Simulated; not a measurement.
This cell of Hf₃N₄ (space group R-3m) is off equilibrium:

```yaml
crystal:
  lattice:
    - [1.65773, 0.95709, 8.14563]
    - [-1.65773, 0.95709, 8.14563]
    - [0.00000, -1.91418, 8.14563]
  atoms:
    - { symbol: Hf, position: [0.22325, 0.22325, 0.22325] }
    - { symbol: Hf, position: [0.77675, 0.77675, 0.77675] }
    - { symbol: Hf, position: [0.00000, 0.00000, 0.00000] }
    - { symbol: N, position: [0.62119, 0.62119, 0.62119] }
    - { symbol: N, position: [0.37881, 0.37881, 0.37881] }
    - { symbol: N, position: [0.86729, 0.86729, 0.86729] }
    - { symbol: N, position: [0.13271, 0.13271, 0.13271] }
```

Calculation: PBEsol (plane waves to 420 eV, PAW, scalar-relativistic). k mesh 11×11×11 (Γ-centred), Fermi-Dirac smearing 0.05 eV. E stands for the smeared free energy. Compression counts positive. Hf3N4 is run without spin polarisation. Hf3N4 was relaxed with its symmetry unable to fall. Spin-orbit coupling is left out, though Hf is heavy. This structure of Hf3N4 comes from the Materials Project and wasn't matched to a measured cell, so whether it has been observed is unchecked; the measured ambient cells at hand have space group No. 220.

Task: What is the stress tensor (GPa)?

Result: 
```
   17.3      0.0      0.0
    0.0     17.3      0.0
    0.0      0.0     13.5
```
The pressure, a third of the trace, is 16.1 GPa.

Task: It is the relaxed cell scaled evenly to V/V₀ = 0.940, atoms relaxed where free. What is its energy relative to the relaxed cell?

Result: 33.6 meV/atom.

(A scan under strain: stresses follow from slopes of the energy per volume, elastic moduli from its curvatures.)
